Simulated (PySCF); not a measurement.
A molecule has these computed properties:

| Property | Value |
|---|---|
| mean static polarisability (ωB97X/def2-TZVP, PySCF; gas phase, geometry r2SCAN-D4/def2-SVP) | 30.7 bohr³ |
| highest occupied level (ωB97X/def2-TZVP, PySCF; gas phase, geometry r2SCAN-D4/def2-SVP) | -22.21 eV |
| highest occupied level (PBE/def2-TZVP, PySCF; gas phase, geometry r2SCAN-D4/def2-SVP) | -17.43 eV |
| orbital gap (PBE/def2-TZVP, PySCF; gas phase, geometry r2SCAN-D4/def2-SVP) | 4.35 eV |
| highest occupied level (ωB97X/def2-TZVP, PySCF; gas phase, geometry B3LYP-D3(BJ)/def2-SVP) | -22.20 eV |
| orbital gap (ωB97X/def2-TZVP, PySCF; gas phase, geometry r2SCAN-D4/def2-SVP) | 12.29 eV |
| mean static polarisability (ωB97X/def2-TZVP, PySCF; gas phase, geometry B3LYP-D3(BJ)/def2-SVP) | 30.8 bohr³ |
| mean static polarisability (PBE/def2-TZVP, PySCF; gas phase, geometry r2SCAN-D4/def2-SVP) | 32.6 bohr³ |
| orbital gap (ωB97X/def2-TZVP, PySCF; gas phase, geometry B3LYP-D3(BJ)/def2-SVP) | 12.25 eV |

### Question
Which substance is it?
A. F4Sb+ (SMILES [F][Sb+]([F])([F])[F])
B. C4H5F3 (SMILES C=C(C)C(F)(F)F)
C. Cl4Sb+ (SMILES [Cl][Sb+]([Cl])([Cl])[Cl])
D. C2H4BFO2 (SMILES O[C@@H]1COB1F)

### Answer
A, F4Sb+ (SMILES [F][Sb+]([F])([F])[F]). The others differ: C4H5F3 (SMILES C=C(C)C(F)(F)F) has highest occupied level -6.96 eV (PBE/def2-TZVP, PySCF; gas phase, geometry PBE0-D3(BJ)/def2-SVP) and orbital gap 5.41 eV (PBE/def2-TZVP, PySCF; gas phase, geometry PBE0-D3(BJ)/def2-SVP); C2H4BFO2 (SMILES O[C@@H]1COB1F) has highest occupied level -6.38 eV (PBE/def2-TZVP, PySCF; gas phase, geometry PBE0-D3(BJ)/def2-SVP) and orbital gap 5.14 eV (PBE/def2-TZVP, PySCF; gas phase, geometry PBE0-D3(BJ)/def2-SVP); Cl4Sb+ (SMILES [Cl][Sb+]([Cl])([Cl])[Cl]) has mean static polarisability 86.7 bohr³ (PBE/def2-TZVP, PySCF) and orbital gap 2.98 eV (PBE/def2-TZVP, PySCF).
